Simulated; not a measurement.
# PaTl (NaTl-type structure)

The computed numbers are results of PBEsol, scalar-relativistic (collinear spin) in a plane-wave PAW code at 420 eV, 8×8×8 k-mesh, Gaussian smearing of 0.05 eV; PAW files: the program's generated set soft_2.

```
Pa Tl
1.0
     0.00000    3.69975    3.69975
     3.69975    0.00000    3.69975
     3.69975    3.69975    0.00000
Pa Tl
2 2
Direct
  0.75000 0.75000 0.75000
  0.50000 0.50000 0.50000
  0.00000 0.00000 0.00000
  0.25000 0.25000 0.25000
```

The structure was built from a prototype; whether the compound forms in it isn't claimed.

Magnetic state: ferromagnetic, site spin moments Pa 0.34 μB.

The cell has space group Fd-3m (read at 0.01 Å). In it the stress is -0.01, -0.01, -0.01, 0.00, 0.00, 0.00 GPa and the largest force component 0.000 eV/Å. Each change below starts from this cell, without further relaxation. Stress is in GPa, positive in compression, in the order xx, yy, zz, yz, xz, xy; energies are counted from the cell above and are free energies with the smearing's entropy, which match forces and stress in a metal.

Q: What happens when atom 1 (Pa) is moved by 0.05 Å along z?

A: The energy changes by 1.0 meV per cell, and the force on it along the shift is -0.0403 eV/Å (−F/u = 0.81 eV/Å²). Stress: 0.01, 0.01, 0.01, 0.00, 0.00, 0.53.
```
atom  Fx (eV/Å)     Fy      Fz
 Pa1      0.000  0.000  -0.040
 Pa2      0.000  0.000  -0.091
 Tl3      0.000  0.000   0.124
 Tl4      0.000  0.000   0.007
```
In a harmonic crystal the energy would rise by −½F·u = ½ × 0.81 × 0.05² eV = 1.0 meV, which matches.

1 further change ended in another electronic state and is left out.

For elements this heavy, spin–orbit coupling would shift levels and gaps; it isn't included here. The run wasn't fully tested for a lower electronic state. Site moments are of spin, integrated over atomic spheres. No antiparallel order was tried.

Run times: of two timed runs behind this (inputs of 4 atoms), the shorter needed 16 s of wall time and the longer 46 s, on 4 threads (processor not recorded). Among them: PBEsol single point, 46 s. The program was a development build.
